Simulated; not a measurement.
## Y2F3 and its competing phases

Computed with an electronic-structure code, DFT PBE, scalar-relativistic, plane waves, PAW. Settings: cutoff 420 eV, Γ-centred meshes spaced at most about 0.3 Å⁻¹, and about 0.25 Å⁻¹ or finer for metals (2π included), Gaussian smearing. No spin polarisation.

Formation energies are uncorrected and refer to the elements' standard structures at the same level (F₂ as a molecule).

All energies are static (0 K, no zero-point motion).

The competitors are the elements and 1 reference phase of this chemical system (from databases or known types: YF3), relaxed at the same level; other known phases may be missing.

The candidate was reached from: 6-connected net, bridging atoms on its edges, guests in its cages.

Space group P6_3/mmc (No. 194). a = 6.324 Å, b = 6.324 Å, c = 5.533 Å, α = 90.00°, β = 90.00°, γ = 120.00°
```json
{"atom": "Y", "site": "2d", "symmetry": "-6m2", "x": "0.6667", "y": "0.3333", "z": "0.2500"}
{"atom": "Y", "site": "2b", "symmetry": "-6m2", "x": "0.0000", "y": "0.0000", "z": "0.2500"}
{"atom": "F", "site": "6g", "symmetry": ".2/m.", "x": "0.5000", "y": "0.0000", "z": "0.0000"}
```

Problem. Into what would it decompose?

Solution. Its formation energy is -2.463 eV/atom. The lowest competing mixture at this composition is this:

| phase | space group | source | share of atoms | ΔE_f (eV/atom) |
| --- | --- | --- | --- | --- |
| Y | - | element | 0.2000 | 0.000 |
| YF3 | Pnma (No. 62) | COD | 0.8000 | -4.114 |

The mixture lies at -3.291 eV/atom, and the candidate lies 0.83 eV/atom above it. The candidate matches no cell in the subsets of the Crystallography Open Database and the Materials Project at hand. A phase this far over the hull is unlikely to be made.
